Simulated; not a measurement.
Formation energies at 0 K from PBE in a plane-wave PAW code, against the elements in the same set-up, with no fitted corrections:

| phase | ΔH_f (eV/atom) |
|---|---|
| CaGa, Cmcm (Ca on 4c, Ga on 4c) | -0.474 |
| CaGa2, P6_3/mmc (Ca on 2b, Ga on 4f) | -0.523 |
| CaCu5, P6/mmm (Ca on 1a, Cu on 2c, Cu on 3g) | -0.132 |
| CaGa4, I4/mmm (Ca on 2a, Ga on 4d, Ga on 4e) | -0.363 |
| Ga2Cu, P4/mmm (Ga on 2h, Cu on 1a) | -0.078 |
| Ca2GaCu2, Immm (Ca on 4j, Ga on 2a, Cu on 4h) | -0.296 |

Q: Is Ca2GaCu2, Immm (Ca on 4j, Ga on 2a, Cu on 4h) stable against these phases and the elements?

A: The lowest competing mixture is 0.48 CaCu5 + 0.40 CaGa + 0.12 Ca (fractions of atoms) at -0.253 eV/atom, so it lies 42 meV/atom below it and is stable within this set. The full set behind this holds at least three quarters of the ordered compounds of these elements in the selection from the Crystallography Open Database that was checked; others could change the result.

Standing as an ambient phase not checked: Ca2GaCu2, Immm (Ca on 4j, Ga on 2a, Cu on 4h); CaGa, Cmcm (Ca on 4c, Ga on 4c); CaGa2, P6_3/mmc (Ca on 2b, Ga on 4f); CaCu5, P6/mmm (Ca on 1a, Cu on 2c, Cu on 3g); CaGa4, I4/mmm (Ca on 2a, Ga on 4d, Ga on 4e); Ga2Cu, P4/mmm (Ga on 2h, Cu on 1a). All cells were relaxed under the symmetry of their starts (and spin orders); stability against distortions was not tested throughout. Rows with no word on spin ran without spin polarisation. Spin–orbit coupling is left out wherever it is not named.

Potentials: the later of the program's two PAW sets.

Formation energies count from the lowest solids of the elements computed at the same level, not from gases.
